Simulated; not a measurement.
RbI:
```
RbI
1.0
    0.00000     3.55232     3.55232
    3.55232     0.00000     3.55232
    3.55232     3.55232     0.00000
Rb I
1 1
Cartesian
  0.00000   0.00000   0.00000
  3.55232   3.55232   3.55232
```

Relaxed with LDA. Special points in fractions of this cell's reciprocal vectors: Γ (0.000, 0.000, 0.000); X (0.500, 0.000, 0.500); U (0.625, 0.250, 0.625); K (0.375, 0.375, 0.750); L (0.500, 0.500, 0.500); W (0.500, 0.250, 0.750).

List the band energies nearest the valence-band maximum at these points for LDA (plane waves, PAW).

In eV from the valence-band maximum; about four levels below and three above (degenerate sets whole), none deeper than 8.9 eV; points with the same levels are listed once.

```json
[
 {"k": "Γ", "below": "0.00 0.00 0.00", "above": "3.74 6.02 6.02 6.02"},
 {"k": "X", "below": "-0.76 -0.27 -0.27", "above": "4.40 5.83 7.90"},
 {"k": "U", "below": "-0.73 -0.67 -0.38", "above": "5.19 6.76 7.28"},
 {"k": "L", "below": "-8.71 -1.37 -0.46 -0.46", "above": "5.57 7.25 8.37 8.37"},
 {"k": "W", "below": "-8.88 -0.68 -0.57 -0.57", "above": "6.02 6.02 6.71"}
]
```

Space group Fm-3m (rock salt). The cell was relaxed with LDA under the symmetry of its start; phonons on a q-mesh show no instability. Spin–orbit coupling is left out wherever it is not named.

Potentials: the later of the program's two PAW sets.
